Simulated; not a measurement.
Given:

Relaxed hypothetical B (bcc, W type):

```xyz
2
Lattice="-2.2971 2.2971 2.2971 1.1485 -1.1485 1.1485 1.1485 1.1485 -1.1485" Properties=species:S:1:pos:R:3 pbc="T T T"
B      0.0000     0.0000     0.0000
B     -1.1485     1.1485     1.1485
```

The atoms are displaced by Q × the pattern below (from a DFPT mode at N = (0.5, 0.0, 0.0), largest move 1; Q in Å), at fixed cell. (q is in reciprocal vectors of the primitive cell; the cell shown is doubled to hold the pattern.)

```
atom      x       y       z
----  -----  ------  ------
B1    0.000  -0.707  -0.707
B2    0.000   0.707   0.707
```

All values below come from PBEsol (plane waves to 420 eV, PAW, scalar-relativistic). k mesh 14×28×28 (Γ-centred), Fermi-Dirac smearing 0.05 eV. E stands for the smeared free energy. With partly filled bands, energies and forces of such displacements shift with the k mesh and the smearing. B was placed on the bcc prototype; in this space group it isn't among the measured cells at hand, so it is a hypothetical phase, unless it forms under other conditions; the measured ambient cells at hand have space group No. 166. B was relaxed with its symmetry unable to fall. The zero of ΔE is the undisplaced structure.

The scan covers Q from -0.100 to 0.100 Å in 13 points.

Q: Which space group does the distorted structure have?

A: Cmme (No. 67), lowered from Im-3m.

Q: What is the energy change at Q = 0.100 Å?

A: 33.9 meV/cell.

(For displaced atoms, the force is minus the slope of the energy, and its curvature is a force constant, which sets phonon frequencies.)
